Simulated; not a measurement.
HCOOH on a (110) slab of SiC (F-43m (No. 216)), 4 planes, outer planes SiC (top) and SiC (bottom), its top face closed with H, its bottom face closed with H, 1 a cell of 53.5 Å², relaxed and still whole (its atoms last):

```xyz
53
Lattice="6.1500 0.0000 0.0000 0.0000 8.6974 0.0000 0.0000 0.0000 27.8591" Properties=species:S:1:pos:R:3 pbc="T T T"
Si    1.5375    6.5231    9.1758
Si    1.5375    2.1744    9.1758
Si    4.6125    6.5231    9.1758
Si    4.6125    2.1744    9.1758
C     3.0750    1.0872    9.1758
C     3.0750    5.4359    9.1758
C     0.0000    1.0872    9.1758
C     0.0000    5.4359    9.1758
Si    3.0750    4.3487   10.7133
Si    3.0750    0.0000   10.7133
Si    0.0000    4.3487   10.7133
Si    0.0000    0.0000   10.7133
C     4.6125    7.6102   10.7133
C     4.6125    3.2615   10.7133
C     1.5375    7.6102   10.7133
C     1.5375    3.2615   10.7133
Si    4.6108    2.1762   12.2543
Si    4.6123    6.5160   12.2460
Si    1.5391    2.1750   12.2520
Si    1.5375    6.5163   12.2460
C     0.0004    5.4367   12.2513
C    -0.0001    1.0907   12.2540
C     3.0746    5.4371   12.2529
C     3.0749    1.0890   12.2541
Si   -0.0009   -0.0225   13.7594
Si   -0.0025    4.3469   13.7903
Si    3.0749   -0.0049   13.7825
Si    3.0772    4.3440   13.7870
C     1.5370    3.2888   13.7658
C     1.5386    7.6315   13.7654
C     4.6127    3.2873   13.7666
C     4.6104    7.6310   13.7656
H     1.5377    7.3742    7.9391
H     1.5371    3.0252    7.9390
H     4.6123    7.3741    7.9391
H     4.6129    3.0246    7.9385
H     3.0749    0.4588    8.2726
H     3.0751    4.8085    8.2719
H     0.0001    0.4576    8.2735
H    -0.0001    4.8094    8.2713
H    -0.0137    0.8332   15.0063
H     0.0031    5.2137   15.0114
H     3.0721    0.8387   15.0248
H     3.0730    5.1963   15.0218
H     1.5441    2.6647   14.6734
H     1.5350    6.9963   14.6662
H     4.6221    2.6825   14.6880
H     4.6148    6.9977   14.6677
O     0.9860    1.4362   17.3355
C     0.3550    2.5762   17.6658
O    -0.4976    3.1274   17.0061
H     0.6237    1.1390   16.4608
H     0.7344    2.9457   18.6381
```

These are results of DFT PBE+D3(BJ), scalar-relativistic, plane waves, PAW, not measurements. Cutoff 420 eV; k points 3×2×1 on the computed 53-atom cell (Γ-centred); Gaussian smearing, width 0.05 eV; no spin polarisation. The cell repeats along c with a dipole correction in the vacuum.

It binds with 0.31 eV a molecule against the clean slab and the free molecule (no zero-point or thermal terms); its shortest contact is H–H 1.62 Å. Take first-order desorption with no barrier to adsorption, no reaction on the face and an assumed prefactor of 10^13 s⁻¹.

Q: How long does a molecule stay at 400 K?

A: τ = ν⁻¹·exp(E/k_BT) with k_BT = 0.0345 eV: E/k_BT = 9.0, so τ ≈ 8×10^-10 s. At about one hit a site a second (10⁻⁶ mbar) the coverage is near τ × 1 s⁻¹, so a layer needs more than atmospheric pressure.

Q: Where does its peak lie in a desorption experiment heated at 1 K/s?

A: The peak obeys E/(k_B·T_p²) = (ν/β)·exp(−E/k_BT_p). Solving gives T_p ≈ 115 K (E/k_BT_p = 31.2). An error of 0.1 eV in E moves it by about 37 K, and larger molecules have larger prefactors, which lowers it.

Q: Is this physisorption or chemisorption?

A: The tightest contact, O–Si 3.47 Å, is 1.96 times the sum of covalent radii, and deformation and lateral interaction add up to +0.01 eV; about 0.01 e cross the plane between them. This is physisorption.

Wall time of the runs, where recorded: PBE+D3(BJ) cell relaxation (2 atoms), 2.2 s on 2 threads; PBE+D3(BJ) relaxation (3 runs, 5 to 53 atoms), 28 s to 54 min each on 4 threads; PBE+D3(BJ) single point (3 runs, 5 to 53 atoms), 9.4 to 63 s each on 4 threads. They ran on various Arm Neoverse and Intel Xeon processors. Launch command of the longest: `dft run input.yaml --threads 4 --pin off --max-ram 10240MiB --backend cpu --events-out ev --progress --plain --runs-dir out`. The times give a sense of scale, and aren't a controlled comparison. The hosts were shared with other jobs. The program was a development build.
